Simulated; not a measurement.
Formation energies at 0 K from the unnamed program at the PBE level (PAW), against the elements in the same set-up, with no fitted corrections:

| phase | ΔH_f (eV/atom) |
|---|---|
| MnGe2, I4/mcm (Mn on 4a, Ge on 8h) | -0.035 |
| Mn2Ge, P4/nmm (Mn on 2a, Mn on 2c, Ge on 2c) | -0.050 |
| Mn3Ge, Fm-3m (Mn on 8c, Mn on 4b, Ge on 4a) | -0.092 |

Task: Is Mn3Ge, Fm-3m (Mn on 8c, Mn on 4b, Ge on 4a) stable against these phases and the elements?

Result: The lowest competing mixture is 0.75 Mn2Ge + 0.25 Mn (fractions of atoms) at -0.038 eV/atom, so it lies 54 meV/atom below it and is stable within this set. The full set behind this holds at least three quarters of the ordered compounds of these elements in the selection from the Crystallography Open Database that was checked; others could change the result.

Spin orders computed, not proven ground states: Mn3Ge, Fm-3m (Mn on 8c, Mn on 4b, Ge on 4a) ferrimagnetic; MnGe2, I4/mcm (Mn on 4a, Ge on 8h) ferromagnetic; Mn2Ge, P4/nmm (Mn on 2a, Mn on 2c, Ge on 2c) ferrimagnetic. Constructed cells (a structure type filled with these elements, in neither database checked): Mn2Ge, P4/nmm (Mn on 2a, Mn on 2c, Ge on 2c). Standing as an ambient phase not checked: Mn3Ge, Fm-3m (Mn on 8c, Mn on 4b, Ge on 4a); MnGe2, I4/mcm (Mn on 4a, Ge on 8h). All cells were relaxed under the symmetry of their starts (and spin orders); stability against distortions was not tested throughout. Spin–orbit coupling is left out wherever it is not named.

Potentials: the later of the program's two PAW sets.

Formation energies count from the lowest solids of the elements computed at the same level, not from gases.
